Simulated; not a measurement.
According to PBE in a plane-wave PAW code, MgCl2 in the CdI2 type structure (P-3m1) relaxes to a = 3.675 Å, c = 6.800 Å. Mg has 6 nearest neighbours from 2.53 Å (octahedral); Cl has 3 nearest neighbours from 2.53 Å (trigonal pyramidal). Against the elements it lies at -181 kJ/mol of atoms, with no fitted shifts.

The Kohn–Sham gap is 5.66 eV (indirect). The valence maximum lies on the K–Γ line, 75 % of the way from K and the conduction minimum at Γ. The electron mass is 0.38, 0.38, 0.55 mₑ (principal values). The hole mass is 1.5, 4.1, 29 mₑ (principal values).

The first step of the workflow began from a Materials Project structure, measured or hypothetical; the Crystallography Open Database files this formula in space group No. 164, but the cells were not matched. Its standing as an ambient phase is unchecked. The PBE relaxation kept the symmetry of its start; its stability against distortions is not shown here. The volume lies over 15 % above that of the usual cell of this phase: another minimum, or an error of the functional. A crystal of weakly bound layers computed without a dispersion correction: the cell and the soft elastic constants depend strongly on that. The references are the lowest solids computed at this level, not always the standard phases (solids in place of the gases).

Potentials: the later of the program's two PAW sets.
